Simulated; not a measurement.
C (diamond, space group No. 227) under volume change, DFT-r²SCAN+D4 with PAW potentials, scaled uniformly.

```csv
V (Å³/atom),E − E(relaxed) (meV/atom),P (GPa),gap on the k-mesh (eV)
5.109,74.7,50.94,4.61
5.277,31.6,31.53,4.53
5.446,?,?,?
5.614,0.0,0.02,4.39
5.782,6.8,-12.72,4.32
5.951,?,?,?
6.119,56.4,-33.43,4.19
```

Problem. Some entries are withheld; supply them.

Solution. 
- 5.446, E − E(relaxed) (meV/atom): 7.5
- 5.446, P (GPa): 14.68
- 5.446, gap on the k-mesh (eV): 4.46
- 5.951, E − E(relaxed) (meV/atom): 26.2
- 5.951, P (GPa): -23.80
- 5.951, gap on the k-mesh (eV): 4.25

Problem. What does a third-order Birch–Murnaghan fit give for V₀, B₀ and B′?

Solution. V₀ = 5.61 Å³/atom, B₀ = 455 GPa, B′ = 3.7.

Problem. How does the gap respond to pressure near equilibrium?

Solution. dE_g/d ln V ≈ -2.3 eV, so dE_g/dP = −(dE_g/d ln V)/B₀ ≈ 5.1 meV/GPa (for the gap sampled on this mesh).

Space group Fd-3m (diamond). Symmetry was held in the r²SCAN+D4 relaxation.

Potentials: the later of the program's two PAW sets.
